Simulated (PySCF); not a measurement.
CaCl+ (SMILES [Cl][Ca+]): values from several kinds of calculation

**Molecular properties.** Highest occupied level: -15.86 eV (HF/def2-TZVPD, PySCF) [1]. Highest occupied level: -11.84 eV (PBE/def2-TZVPD, PySCF) [2]. Highest occupied level: -11.84 eV (PBE/def2-TZVPD, PySCF) [1]. Highest occupied level: -13.02 eV (PBE0/def2-TZVPD, PySCF) [2]. Highest occupied level: -15.32 eV (ωB97X/def2-TZVPD, PySCF) [2]. Mean static polarisability: 25.9 bohr³ (HF/def2-TZVPD, PySCF) [1]. Mean static polarisability: 30.8 bohr³ (PBE/def2-TZVPD, PySCF) [1]. Mean static polarisability: 30.8 bohr³ (PBE/def2-TZVPD, PySCF) [2]. Mean static polarisability: 29.0 bohr³ (PBE0/def2-TZVPD, PySCF) [2]. Mean static polarisability: 28.0 bohr³ (ωB97X/def2-TZVPD, PySCF) [2]. Orbital gap: 10.43 eV (HF/def2-TZVPD, PySCF) [1]. Orbital gap: 3.88 eV (PBE/def2-TZVPD, PySCF) [1]. Orbital gap: 3.88 eV (PBE/def2-TZVPD, PySCF) [2]. Orbital gap: 5.75 eV (PBE0/def2-TZVPD, PySCF) [2]. Orbital gap: 10.15 eV (ωB97X/def2-TZVPD, PySCF) [2].

[1] gas phase, geometry PBE0-D3(BJ)/def2-TZVPD. [2] gas phase, geometry PBE-D3(BJ)/def2-TZVPD.

Each value carries the errors of the level beside it; levels differ from row to row.
